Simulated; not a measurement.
Input and command of a plane-wave DFT calculation:

```yaml
crystal:
  lattice:
    - [3.8864864753, 0.0, 0.0]
    - [0.0, 3.8864864753, 0.0]
    - [0.0, 0.0, 3.8864864753]
  atoms:
    - { symbol: Ta, position: [0.0, 0.5, 0.5] }
    - { symbol: Ta, position: [0.5, 0.0, 0.5] }
    - { symbol: Ta, position: [0.5, 0.5, 0.0] }
    - { symbol: Co, position: [0.0, 0.0, 0.0] }
basis:
  ecutwfc: 420
kpoints:
  mp_grid: { grid: [4, 4, 4] }
hamiltonian:
  xc: pbe
scf:
  occupations: { method: gaussian, width: 0.1 }
  lower_state_search: "off"
output:
  forces: true
  stress: true
  eigenvalues: true
relax:
  adjacent_minimum: "off"
  f_tol: 0.04
  max_steps: 70
  cell: { stress_tol: 0.4 }
```

```bash
dft run input.yaml --threads 1 --pin off --max-ram 2560MiB --backend cpu --events-out ev --progress --plain --runs-dir out
```

Processor: Intel(R) Xeon(R) 6975P-C (Granite Rapids), 1 thread, on a host shared with other jobs.

Question: How long does it run, and how much memory does it take?

Answer: About 4.5 s on 1 thread of Intel(R) Xeon(R) 6975P-C (Granite Rapids) (shared host), peak memory 0.39 GiB. It solves 34 bands at 10 k points (the mesh reduced by the symmetry that the task leaves, which can be less than the crystal's) with about 1309 plane waves (on the last cell), in 37 SCF iterations over 5 ionic steps.
